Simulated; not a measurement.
## OsC

```
Os C
1.0
     0.00000    2.17594    2.17594
     2.17594    0.00000    2.17594
     2.17594    2.17594    0.00000
Os C
1 1
Direct
  0.00000 0.00000 0.00000
  0.50000 0.50000 0.50000
```

Atom numbers follow the list: Os1, C2.

The structure comes from a relaxation in the same program, started in the rocksalt type, and has space group Fm-3m. Whether it is a known phase or the ground state wasn't checked.

Spin–orbit coupling is left out, though it moves levels of the heavy atoms by tenths of an eV or more.

Theory: DFT, PBE, all-electron LAPW, scalar-relativistic.

The runs use a Γ-centred 16×16×16 k mesh, Fermi–Dirac smearing of 0.05 eV, basis error target 0.25 meV/atom, no spin polarisation.

| Item | Value |
| --- | --- |
| Band gap | none: bands cross the Fermi level, a metal |
| Density of states at the Fermi level (0.2 eV bin) | 1.18 states/eV per cell |
| Löwdin charges (with 0.07 e of the cell spilling out of the atomic basis, so their sizes and signs hang on that basis) | Os1 0.84, C2 -0.77 e |
| Volume per atom | 10.30 Å³ |
| Pressure at this cell | -0.05 GPa |

Cost: the run behind this (2 atoms in its input) took 57 s of wall time on one thread (processor not recorded). The program was a development build.
